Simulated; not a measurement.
## Pt: one structure

Pt is modelled in the cubic space group Pm-3m (No. 221), the simple cubic structure, Pearson symbol cP1. Lattice parameters: a = b = c = 2.5872 Å, α = β = γ = 90.00°. Pt on 1a sees 6 Pt at 2.587 Å (octahedral). (Neighbours: up to the widest gap in distance over summed covalent radii, below 1.35, at either atom.)

Question: Compute the powder pattern for Mo Kα radiation (λ = 0.71073 Å).

Answer: Simulated powder pattern, Mo Kα, λ = 0.71073 Å (kinematic, ideal powder, no thermal factors, no anomalous dispersion; the 30 strongest lines at most, above 1 %, up to 2θ = 45°):

| 2θ (°) | d (Å) | I/Imax (%) | hkl |
|---|---|---|---|
| 15.79 | 2.587 | 100 | (100) |
| 22.40 | 1.829 | 80 | (110) |
| 27.53 | 1.494 | 30 | (111) |
| 31.89 | 1.294 | 14 | (200) |
| 35.77 | 1.157 | 40 | (210) |
| 39.32 | 1.056 | 30 | (211) |

The structure was relaxed: PBEsol, not spin-polarised, no dispersion term. This is a model phase: the elements were set into a structure type, and it need not exist. Worked out with spglib and pymatgen to 0.01 Å.
